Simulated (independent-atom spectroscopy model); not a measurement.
Calculated: angle-resolved photoelectron peak ratio of a uniform film on a substrate, with effective attenuation lengths from TPP-2M inelastic mean free paths (nominal band gaps) corrected for elastic scattering by the single-scattering albedo, Dirac-Hartree-Slater cross sections, magic-angle geometry in the dipole approximation. Angles are from the surface normal. Film Ti (4.1 g/cm³) on Si (2.33 g/cm³), photon energy 1486.7 eV, peaks Ti 2p3/2 (film) and Si 2s (substrate).

Attenuation lengths: 1.90 nm for the film peak in the film, 2.38 nm for the substrate peak in the film and 2.75 nm in the substrate.

Question: The model is R = R∞·[1 − exp(−d/(L_f cos θ))]/exp(−d/(L_s cos θ)), with L_f and L_s the lengths of the film and substrate peaks in the film, and R∞ = 3.804 the ratio of the two bulk signals. How thick is the film?

```tsv
emission angle (°)	film/substrate ratio
0	2.65
10	2.70
20	2.86
30	3.16
40	3.69
45	4.09
50	4.63
55	5.41
```

Answer: d = 1.1 nm. At normal emission 1 − exp(−d/L_f) = 0.439 and exp(−d/L_s) = 0.630, which gives R ≈ 2.65.
